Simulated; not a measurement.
A starting guess for LaC2:

```xyz
3
Lattice="-1.9670 1.9670 3.2860 1.9670 -1.9670 3.2860 1.9670 1.9670 -3.2860" Properties=species:S:1:pos:R:3 pbc="T T T"
La     0.0000     0.0000     0.0000
C      0.0000     0.0000     2.6485
C      0.0000     0.0000     3.9235
```

Question: What pressure and largest force component does r²SCAN in a plane-wave PAW code find here?

Answer: 1.8 GPa and 0.75 eV/Å.

Question: Cell and atoms are relaxed under the start's symmetry. What changes?

Answer: The volume grows by 1.1 % and the energy changes by -2 meV/atom; space group I4/mmm. Structure at the end of this first relaxation, on a coarse k-mesh:
```xyz
3
Lattice="-1.9773 1.9773 3.2879 1.9773 -1.9773 3.2879 1.9773 1.9773 -3.2879" Properties=species:S:1:pos:R:3 pbc="T T T"
La     0.0000     0.0000     0.0000
C      0.0000     0.0000     2.6445
C      0.0000     0.0000     3.9313
```

The workflow started from an entry of the Crystallography Open Database (COD). Its standing as an ambient phase is unchecked. The cell was relaxed with r²SCAN under the symmetry of its start; whether a distortion lowers the energy is not shown. Scalar-relativistic: spin–orbit coupling is off unless named, which matters more the heavier the elements.

Potentials: the later of the program's two PAW sets.
